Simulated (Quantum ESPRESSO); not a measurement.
## Cd(HO)$_{2}$ (P-3m1) under strain

```xyz
5
Lattice="3.5155 0.0000 0.0000 -1.7578 3.0445 0.0000 0.0000 0.0000 4.6430" Properties=species:S:1:pos:R:3 pbc="T T T"
Cd     0.0000     0.0000     0.0000
H      1.7578     1.0148     2.5514
H      0.0000     2.0297     2.0916
O      1.7578     1.0148     3.5250
O      0.0000     2.0297     1.1179
```
The cell was made here from a computed Materials Project entry: atoms relaxed in the unchanged cell (PBE without dispersion, pw.x of a modified build of Quantum ESPRESSO, symmetry kept). The parent is Cd(HO)2 in P-3m1; whether this form has been observed was not checked. Stability against distortions was not tested.

The last row's change in full: strained by +2 % along the unique axis and by -1 % across it, atoms relaxed (PBE, pw.x of Quantum ESPRESSO); the other rows go along the same path.

Method: field gradients by the PAW reconstruction of the field gradient on a scalar-relativistic PBE ground state (Quantum ESPRESSO, JTH datasets), 30 Ha, k-mesh 7×7×5 through Γ. Values are those of the named site's first atom. Cores are frozen. Against all-electron runs on small test molecules, this scheme's |Vzz| missed by −3 to +1 % on H, −2 to +6 % on O. Cd had no test against all-electron runs. The structure is static (0 K, no zero-point motion).

```
axial strain (%)  Vzz Cd (a.u.)  Vzz O (a.u.)
----------------  -------------  ------------
-2                        0.475         1.107
0                         0.403         1.131
+2                        0.325         1.155
```
